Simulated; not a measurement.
A plane-wave DFT run (scalar-relativistic PAW potentials unless the input names others): input and command.

```yaml
crystal:
  lattice:
    - [0.3054828706, 5.810994827, 5.8198535474]
    - [5.810994827, 0.3054828706, 5.8198535474]
    - [5.8325764636, 5.8325764636, 0.283901234]
  atoms:
    - { symbol: Cs, position: [0.7391694295, 0.7391694295, 0.7590268716] }
    - { symbol: Cs, position: [0.2608305705, 0.2608305705, 0.2409731284] }
    - { symbol: Rb, position: [0.5, 0.5, 0.5] }
    - { symbol: Al, position: [0.0, 0.0, 0.0] }
    - { symbol: Br, position: [0.730967508, 0.1842325674, 0.2532658619] }
    - { symbol: Br, position: [0.2133987573, 0.2133987573, 0.8509893711] }
    - { symbol: Br, position: [0.269032492, 0.8157674326, 0.7467341381] }
    - { symbol: Br, position: [0.1842325674, 0.730967508, 0.2532658619] }
    - { symbol: Br, position: [0.8157674326, 0.269032492, 0.7467341381] }
    - { symbol: Br, position: [0.7866012427, 0.7866012427, 0.1490106289] }
basis:
  ecutwfc: 420
kpoints:
  mp_grid: { grid: [0, 4, 4] }
hamiltonian:
  xc: pbesol
scf:
  occupations: { method: gaussian, width: 0.05 }
  max_iter: 100
output:
  forces: true
  eigenvalues: true
  stress: true
```

```bash
dft run input.yaml --threads 2 --pin off --max-ram 5120MiB --backend cpu --events-out ev --progress --plain --runs-dir out
```

Task: Will this input run?

Result: The program refuses it, because of a mesh with a zero (kpoints.mp_grid.grid: [4, 4, 4] → [0, 4, 4]). With the sound run's settings it is accepted.

Abridged log:
```
Error: invalid value for `kpoints.mp_grid.grid`: each dimension must be in 1..=255
```

Cost: 1 run of about 0.011 core-minutes, on Intel Xeon Processor @ 2.50GHz (Skylake/Cascade Lake) (shared hosts).